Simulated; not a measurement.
SbSI in space group Pnma (No. 62; Sb on 4c, S on 4c, I on 4c) under volume change, DFT-LDA with PAW potentials, shape and atoms relaxed at each volume.

```json
[
 {"V (Å³/atom)": "25.082", "E − E(relaxed) (meV/atom)": "22.4", "P (GPa)": "3.29"},
 {"V (Å³/atom)": "25.909", "E − E(relaxed) (meV/atom)": "9.1", "P (GPa)": "1.91"},
 {"V (Å³/atom)": "26.735", "E − E(relaxed) (meV/atom)": "2.1", "P (GPa)": "0.85"},
 {"V (Å³/atom)": "27.562", "E − E(relaxed) (meV/atom)": "0.0", "P (GPa)": "0.00"},
 {"V (Å³/atom)": "28.389", "E − E(relaxed) (meV/atom)": "1.7", "P (GPa)": "-0.64"},
 {"V (Å³/atom)": "29.216", "E − E(relaxed) (meV/atom)": "6.2", "P (GPa)": "-1.08"},
 {"V (Å³/atom)": "30.043", "E − E(relaxed) (meV/atom)": "12.6", "P (GPa)": "-1.38"}
]
```

Q: What does a third-order Birch–Murnaghan fit give for V₀, B₀ and B′?

A: V₀ = 27.57 Å³/atom, B₀ = 23.7 GPa, B′ = 8.4.

The workflow started from a Materials Project entry (that database holds measured and hypothetical structures alike); the Crystallography Open Database files this formula in space group No. 62, but the cells were not matched. Its standing as an ambient phase is unchecked. Symmetry was held in the LDA relaxation; whether a distortion lowers the energy is not shown. A crystal of weakly bound chains computed without a dispersion correction: the cell and the soft elastic constants depend strongly on that. Spin–orbit coupling is left out wherever it is not named.

Potentials: the later of the program's two PAW sets.
